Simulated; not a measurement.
Data sheet: CoGe (DFT)

CoGe:
```
CELL_PARAMETERS angstrom
      0.00000     2.40769     2.40769
      2.40769     0.00000     2.40769
      2.40769     2.40769     0.00000
ATOMIC_POSITIONS crystal
  Ge 0.00000 0.00000 0.00000
  Co 0.50000 0.50000 0.50000
```

Space group Fm-3m (No. 225), rock salt; conventional cell a = 4.815 Å, b = 4.815 Å, c = 4.815 Å, α = 90.00°, β = 90.00°, γ = 90.00°.

Method: plane-wave PAW PBE. Structure relaxed to zero pressure with the same functional. Other levels are named where they apply.

**Cell and energy**

```yaml
volume_per_atom: 13.96 Å³
density: 7.83 g/cm³
Formation energy from the elements (no fitted shifts): 0.24 eV/atom
```

**Electronic structure**

```yaml
electronic_character: metallic (no gap)
Density of states at the Fermi level: 0.74 states/eV per atom (mean over ±0.08 eV)
Gap with spin–orbit coupling: none (metallic)
```

**Magnetism**

```yaml
magnetic_order: non-magnetic (starting moments vanished)
```

**Mechanics**

```yaml
Bulk modulus (Birch–Murnaghan fit): 140 GPa
Pressure derivative B′: 4.6
Elastic constants (relaxed ions, GPa): C11 = 245, C12 = 86.6, C44 = -28.8
mechanical_stability: unstable (C has a negative eigenvalue)
```

**Phonons**

```yaml
highest_zone_centre_frequency: 185 cm⁻¹
zone_centre_stability: no imaginary mode at Γ
```

**Charges**

```yaml
bader_charges: Ge +0.08, Co -0.08 e
```

The cell is a constructed one: a structure type filled with these elements; neither database checked (COD, Materials Project) lists it. Whether it is the stable phase at ambient conditions was not checked. The cell was relaxed with PBE under the symmetry of its start. The workflow began spin-polarised and lost its moments. As this level gives no gap, shear constants depend on the k-mesh and smearing (Fermi–Dirac, 0.1 eV here). As this level gives no gap, phonon frequencies hold no LO–TO term and depend on the k-mesh and smearing (Fermi–Dirac, 0.1 eV here). The references are the lowest solids computed at this level, not always the standard phases. Spin–orbit coupling is left out wherever it is not named.

Potentials: the later of the program's two PAW sets.
